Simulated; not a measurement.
ZrS₂:
```cif
data_S2Zr
_chemical_formula_sum 'Zr1 S2'
_space_group_name_H-M_alt 'P 1'
_space_group_IT_number 1
_cell_length_a 3.68035
_cell_length_b 3.68035
_cell_length_c 5.93347
_cell_angle_alpha 90.000
_cell_angle_beta 90.000
_cell_angle_gamma 120.000
loop_
_space_group_symop_operation_xyz
  'x, y, z'
loop_
_atom_site_label
_atom_site_type_symbol
_atom_site_fract_x
_atom_site_fract_y
_atom_site_fract_z
_atom_site_occupancy
Zr1 Zr 0.00000 0.00000 0.00000 1
S1 S 0.33333 0.66667 0.24241 1
S2 S 0.66667 0.33333 0.75759 1
```

This is the r²SCAN+D4-relaxed structure.

All from plane-wave PAW r²SCAN+D4, unless another level is named. Give the Bader charges.

Zr +2.20, S -1.10 e.

Space group P-3m1 (CdI2 type). Symmetry was held in the r²SCAN+D4 relaxation. The run is not spin-polarised.

Potentials: the later of the program's two PAW sets.
